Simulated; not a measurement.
Unnamed-code input:

Unnamed-code input:
```yaml
crystal:
  lattice:
    - [0.0, 3.1195158924, 3.1195158924]
    - [3.1195158924, 0.0, 3.1195158924]
    - [3.1195158924, 3.1195158924, 0.0]
  atoms:
    - { symbol: Tb, position: [0.5, 0.5, 0.5] }
    - { symbol: Sb, position: [0.0, 0.0, 0.0] }
kpoints:
  mp_grid: { grid: [11, 11, 11] }
hamiltonian:
  xc: r2scan
  pseudopotentials: { kind: paw }
magnetization: { spin_polarized: true }
scf:
  occupations: { method: gaussian, width: 0.05 }
relax:
  f_tol: 0.01
  max_steps: 60
  cell: { stress_tol: 0.008 }
output: { eigenvalues: true, populations: true }
```

Output (shortened):

```
Relaxation: its limit of steps is 60 (relax.max_steps)
Tb: projections on atomic orbitals take those of the free atom [Kr 4d10] 4f9 5s2 5p6 5d0 6s2, of charge +0.00 (hamiltonian.pseudopotentials.projection_atoms) …
Pseudopotentials: kind: paw
Pseudopotential: Tb, paw, valence charge 19
Pseudopotential: Sb, paw, valence charge 15
Functional definition: r2SCAN
Crystal: 2 atoms, lattice volume = 60.714 Å³
Basis set: ecut = 500 eV, 1471 PW (Γ), exchange–correlation on 144×144×144 points (64 copies of the dense FFT grid, shifted against one another)
Bands: 25, of which v1, the nominal top of the filled ones, is band 17 counted from 1 (16 counted from 0)
Symmetry: 48 space group operations
Space group: Fm-3m (ITA 225), of the structure as read, at distance tolerance 3.9e-5 Å
k-points: 56 of 1331
PAW frozen core: Tb, regenerated for the run's functional
PAW frozen core: Sb, regenerated for the run's functional
Initial density: superposition of atomic densities (chi_scale 0.1, normalization cell)
Starting moments: … on 2 of 2 sites
Initial wavefunctions: pseudopotential atomic-orbital guess
Eigensolver: davidson
Functional: x = r2scan, c = r2scan; τ floored in thin density (d = 2e-4 eV/Å³)
Mixer restart at iter 1: flushing history
all-band conjugate gradients solve this SCF's bands
spin=Collinear: Kerker preconditioning applied to the charge; magnetization (m = ρ↑ − ρ↓) channel mixes plain (no charge-response kernel on spin).
Mixer restart at iter 5: flushing history
Mixer restart at iter 12: flushing history
Mixer restart at iter 13: flushing history
Mixer restart at iter 14: flushing history
SCF 1 converged in 20 iterations: F = -16458.807485 eV  dr2 = 2.00e-8
relax step   1: F+E_penalty+E_count = -16458.80748536 eV  Δ(F+E_penalty+E_count) = +0.000e0 eV  max|allowed force component| = 0.0 eV/Å  Δτ_max = 0.0000 Å  P = -0.004 GPa  Ω = 60.714 Å³  (20 SCF iters, dr2 threshold 1.00e-7 eV, accepted)
Crystal: 2 atoms, lattice volume = 60.714 Å³
Initial density: handed on by an earlier stage of this run
Starting moments: … on 2 of 2 sites; this step starts from the density that it was given
Initial wavefunctions: pseudopotential atomic-orbital guess (no wavefunctions were taken with the density)
SCF 2 converged in 14 iterations: F = -16458.807485 eV  dr2 = 8.14e-14
relax step   2: F+E_penalty+E_count = -16458.80748537 eV  Δ(F+E_penalty+E_count) = -1.238e-8 eV  max|allowed force component| = 0.0 eV/Å  Δτ_max = 0.0000 Å  P = -0.004 GPa  Ω = 60.714 Å³  stress off target by 3.96e-3 GPa  SCF on the basis re-selected at this …
the relaxation's final electronic state is not compared with the one that a single-point calculation of its input finds at the relaxed geometry …
SCF converged after 14 iterations
Stability not checked (another_mixer)
Magnetization: 5.9918 μB (19.9959 up, 14.0041 down)
Absolute magnetization: 6.1101 μB (∫|ρ↑−ρ↓|, with the PAW one-centre terms)
Spin contamination: 0.0259 ħ² per cell (⟨S²⟩ above its minimum at these occupations)
Per-site moments (μB) at R_I (Å): [(5.982918673452231, 1.286800305615), (-0.05213298920013689, 1.286800305615)]
Free energy (F): -16458.807485 eV
Harris-Foulkes:  -16458.807485 eV  (|F-HF|=0.00e0)
Internal energy: -16458.807260 eV  (E = F + TS)
E sigma→0 (E₀):  -16458.807373 eV
Entropy (-TS):   -0.000226 eV (-0.113 meV/atom)
Fermi energy:    11.218641 eV
--- Per-component energies (eV) ---
  E_band       = -211.290871
  E_kinetic    = 560.253329
  E_local      = -4462.957553  (includes V_loc(G=0)·N_el)
  E_nonlocal   = 1022.525714
  E_hartree    = 1884.480651
  E_xc         = -308.944423
  E_vxc        = -330.140337  (∫ρ·V_xc dr)
  E_paw        = -11337.810445  (= ΣΔE_a)
  E_vpaw       = -789.379407  (= ΣTr[D̂ρ^β])
  E_aug_tail   = -0.000002  (compensation charges beyond the density's cutoff)
  E_vtau       = 19.446068  (kinetic-family band-sum trace: ∫τ·v_τ [+ j·A + Jᵃ·Aᵃ] dr)
  E_ewald      = -3817.279393
  E_core_change = 0.924863  (= ΣΔE_core)
  E_smearing   = -0.000226  (= −TS)
  E_closure    = 0.000000  (closes the sum)
  Σ components = -16458.807485   (vs F -16458.807485, Δ=0.00e0)
--- Forces (eV/Å), atoms counted from 1 ---
  atom   1  Tb     0.00000000     0.00000000     0.00000000
  atom   2  Sb     0.00000000     0.00000000     0.00000000
  max |Σ_I F_I| component: 0.0 eV/Å
--- Stress (GPa, compression-positive) ---
       -0.003962       0.000000       0.000000
        0.000000      -0.003962       0.000000
        0.000000       0.000000      -0.003962
  P = ⅓ Tr σ = -0.0040 GPa (-0.040 kbar)
  The stress holds the Pulay correction. Without it, at fixed plane waves, as pw.x and ABINIT print it: P = -0.0355 GPa
  The stress includes an estimate of the error left by incomplete SCF convergence (largest component 0.0000 GPa).
--- Band table (eV; the first three rows and the last of 112) ---
  k-point 0 ↑: bands = ["-37.3435", "-17.5352", "-17.5352", "-17.4988", "-17.4988", "-17.4988", "-13.1872", "-13.1872", "-13.1872", "0.8783", "5.4424", "5.4424", "5.4424", "5.5035", "5.5035", "5.5035", "6.7279", "11.8810", "11.8810", "11.8810", "12.3355", …
  k-point 1 ↑: bands = ["-37.3432", "-17.5360", "-17.5360", "-17.4987", "-17.4985", "-17.4985", "-13.1954", "-13.1862", "-13.1862", "0.9699", "5.4425", "5.4455", "5.4455", "5.5017", "5.5017", "5.5037", "6.7293", "10.9564", "11.1941", "11.1941", "12.4863", …
  k-point 2 ↑: bands = ["-37.3425", "-17.5382", "-17.5382", "-17.4986", "-17.4979", "-17.4979", "-13.2171", "-13.1834", "-13.1834", "1.2319", "5.4441", "5.4542", "5.4542", "5.4971", "5.4971", "5.5039", "6.7332", "9.6726", "10.3947", "10.3947", "12.7865", …
  k-point 55 ↓: bands = ["-34.1516", "-17.5486", "-17.5432", "-17.5088", "-17.5077", "-17.5044", "-11.0477", "-11.0431", "-10.9986", "2.2866", "8.5710", "8.7832", "9.1802", "10.2238", "11.5028", "11.5056", "11.5494", "12.4724", "12.5004", "12.6383", …
  band table: 25 of 25 bands, residual norms ≤ 1.0e-3 eV
--- Relaxed structure (1 steps of the walk, 1 accepted, 1 SCFs on fresh bases) ---
  F+E_penalty+E_count = -16458.80748537 eV   max|allowed force component| = 0.0 eV/Å   (the final SCF, on the basis selected at the relaxed cell)
to start a new deck from the relaxed geometry:
  cell:  # Å, volume = 60.7144 Å³
    - [0.0, 3.1195158924, 3.1195158924]
    - [3.1195158924, 0.0, 3.1195158924]
    - [3.1195158924, 3.1195158924, 0.0]
  atoms:
    - { symbol: Tb, position: [0.5, 0.5, 0.5] }
    - { symbol: Sb, position: [0.0, 0.0, 0.0] }
--- Löwdin populations: 2 sites ---
  site symbol       q [e]    m [muB]
     0     Tb     18.8612     5.9979
     1     Sb     15.0606    -0.0526
  spilling = 0.002299 (of n_electrons = 34.000000)
```

Cost: about 60 core-seconds (a rough figure) on shared cores.

The first step of the workflow began from a Materials Project structure, measured or hypothetical; the Crystallography Open Database files this formula in space group No. 225, but the cells were not matched. Its standing as an ambient phase is unchecked. The cell was relaxed with r²SCAN under the symmetry of its start; its stability against distortions is not shown here. The run started spin-polarised, with moments set on both sites (left out of the input above); it is the last run of the workflow and ended ferromagnetic, the only order run, not a proven ground state. The cell computed holds one magnetic atom, so no antiferromagnetic order was within reach. The 4f shell is in the valence, and the state reached may lie above the lowest one. No Hubbard U is applied. Scalar-relativistic: spin–orbit coupling is off unless named, which matters more the heavier the elements.

Potentials: the later of the program's two PAW sets.

The unnamed code is a plane-wave DFT program.
